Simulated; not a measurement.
TiC:
```cif
data_CTi
_chemical_formula_sum 'Ti1 C1'
_space_group_name_H-M_alt 'Pm-3m'
_space_group_IT_number 221
_space_group_name_Hall '-P 4 2 3'
_cell_length_a 2.68216
_cell_length_b 2.68216
_cell_length_c 2.68216
_cell_angle_alpha 90.000
_cell_angle_beta 90.000
_cell_angle_gamma 90.000
loop_
_atom_site_label
_atom_site_type_symbol
_atom_site_symmetry_multiplicity
_atom_site_Wyckoff_symbol
_atom_site_fract_x
_atom_site_fract_y
_atom_site_fract_z
_atom_site_occupancy
Ti1 Ti 1 a 0.00000 0.00000 0.00000 1
C1 C 1 b 0.50000 0.50000 0.50000 1
```

Relaxed with PBEsol.

Question: Decompose the optical modes at the zone centre into irreducible representations, and say which are infrared and Raman allowed.

Answer: Point group m-3m: Γ_opt = T1u. Infrared: T1u. Raman: none.

Question: Assign frequencies (DFPT, PBEsol in a plane-wave PAW code).

Answer: T1u 264 cm⁻¹.

The cell is a constructed one: a structure type filled with these elements; neither database checked (COD, Materials Project) lists it. It is not the phase usual at ambient conditions (space group No. 225). Symmetry was held in the PBEsol relaxation. At this level the phase is mechanically unstable. The run is not spin-polarised. As this level gives no gap, phonon frequencies hold no LO–TO term and depend on the k-mesh and smearing (Fermi–Dirac, 0.1 eV here).

Potentials: the earlier of the program's two PAW sets. The files were generated under PBE; for other functionals the program regenerates the frozen cores, and for LDA and PBEsol the local potential too.
